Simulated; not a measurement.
Mg (hcp (Mg type)), relaxed with LDA (plane waves, PAW): a = b = 3.1466 Å, c = 5.0380 Å, α = β = 90.00°, γ = 120.00°.

Question: The same phase is relaxed and computed with PBE+D3(BJ) in the same code. What is the cell now?

Answer: a = b = 3.151 Å, c = 5.048 Å, α = β = 90.00°, γ = 120.00°.

All cells were relaxed under the symmetry of their starts (and spin orders); stability against distortions was not tested throughout.

Potentials: the earlier of the program's two PAW sets. The files were generated under PBE; for other functionals the program regenerates the frozen cores, and for LDA and PBEsol the local potential too.

The program is a plane-wave DFT code.
